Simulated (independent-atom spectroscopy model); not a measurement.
X-ray reflectivity of SnO₂ / GaAs

Simulated: specular X-ray reflectivity by Parratt recursion with Névot-Croce roughness and Henke factors; no beam divergence or background; θ is the grazing angle of incidence, not 2θ. Photon energy 8047.8 eV; layers from the top.

```
layer  density (g/cm³)  thickness (nm)  roughness of its top (nm)
 SnO₂             6.13            19.7                        0.4
 GaAs             5.32       substrate                       0.62
```

| θ (°) | log₁₀ R |
| --- | --- |
| 0.1 | -0.02 |
| 0.15 | -0.04 |
| 0.2 | -0.05 |
| 0.25 | -0.08 |
| 0.3 | -0.15 |
| 0.35 | -0.46 |
| 0.4 | -1.18 |
| 0.45 | -1.37 |
| 0.5 | -1.58 |
| 0.55 | -2.00 |
| 0.6 | -2.14 |
| 0.65 | -2.16 |
| 0.7 | -2.38 |
| 0.75 | -2.69 |
| 0.8 | -2.74 |
| 0.85 | -2.73 |
| 0.9 | -2.90 |
| 0.95 | -3.17 |
| 1 | -3.23 |
| 1.05 | -3.20 |
| 1.1 | -3.31 |
| 1.15 | -3.54 |
| 1.2 | -3.65 |
| 1.25 | -3.61 |
| 1.3 | -3.66 |
| 1.35 | -3.85 |
| 1.4 | -4.01 |
| 1.45 | -4.00 |
| 1.5 | -4.00 |
| 1.55 | -4.14 |
| 1.6 | -4.32 |
| 1.65 | -4.36 |
| 1.7 | -4.34 |
| 1.75 | -4.42 |
| 1.8 | -4.58 |
| 1.85 | -4.68 |
| 1.9 | -4.67 |
| 1.95 | -4.71 |
| 2 | -4.84 |
| 2.05 | -4.97 |

The reflectivity stays below one half from 0.35° on. Away from its ends the grid shows 2 minima deeper than 0.02 in log₁₀ R, and log₁₀ R is -5.0 at 2.05°.
